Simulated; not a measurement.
EuGe in space group Cmcm (No. 63; Eu on 4c, Ge on 4c), plane-wave PAW r²SCAN, all energies at zero smearing, with the estimated change up to a 700 eV cutoff added, with one set of potentials and settings (totals compare only within such a set). Cell of 4 atoms (2 Eu, 2 Ge): -26169.501 eV.

```csv
element,reference phase,E (eV/atom)
Eu,"P6_3/mmc, 2 atoms in the cell, spin-polarised",-8780.2119
Ge,"Fd-3m, 2 atoms in the cell",-4302.9041
```

Formation energy per atom, worked out: (-26169.501 − 2×(-8780.2119) − 2×(-4302.9041))/4 = -0.817 eV/atom (-79 kJ per mol of atoms), at 0 K, without zero-point energy or fitted corrections.

The first step of the workflow began from a Materials Project structure, measured or hypothetical; the Crystallography Open Database copy checked does not list it. Its standing as an ambient phase is unchecked. The r²SCAN relaxation kept the symmetry of its start; whether a distortion lowers the energy is not shown. Magnetic state: ferromagnetic, chosen from 2 collinear starts compared on coarse meshes (ties went to the first, and starts can fall back to one state), not a proven ground state. Caveat: open 4f shells can settle in a state that is not the lowest. Other orbital occupations within this spin state were not tried. No Hubbard U is applied. The references are the lowest solids computed at this level, not always the standard phases: Eu is bcc at ambient conditions, but hcp and ferromagnetic here. Its site moment of 8.1 μB is well above the 7 μB of a half-filled 4f shell, so the conduction electrons are strongly polarised too. This state is not proven the lowest, and a lower one would make the formation energy less negative. Scalar-relativistic: spin–orbit coupling is off unless named, which matters more the heavier the elements.

Potentials: the later of the program's two PAW sets.
